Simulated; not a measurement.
With PBEsol (plane waves, PAW), B₄C in the monoclinic phase (Cm; Pearson symbol mS30) relaxes to a = 8.743 Å, b = 5.580 Å, c = 5.028 Å, β = 118.7°. Its formation energy from the elements is -10 kJ/mol-atom, with no fitted shifts.

It is gapped at this level: 2.82 eV (indirect). HSE06 on the same cell gives 3.75 eV. The electron mass is 0.33, 1.7, 4.0 mₑ (principal values). The hole mass is 0.36, 0.64, 1.3 mₑ (principal values).

An equation-of-state fit gives a bulk modulus of 243 GPa. The elastic constants imply a Debye temperature near 1490 K. Born charges are B -0.20 to +2.47, C -1.86 to -0.67 e. The phonon dispersion is stable (no imaginary branch). Without the LO–TO term the highest mode at Γ lies at 1591 cm⁻¹.

The first step of the workflow began from a Materials Project structure, measured or hypothetical; the Crystallography Open Database copy checked does not list it. Whether it is the stable phase at ambient conditions was not checked. Symmetry was held in the PBEsol relaxation. The references are the lowest solids computed at this level, not always the standard phases.

Potentials: the later of the program's two PAW sets.
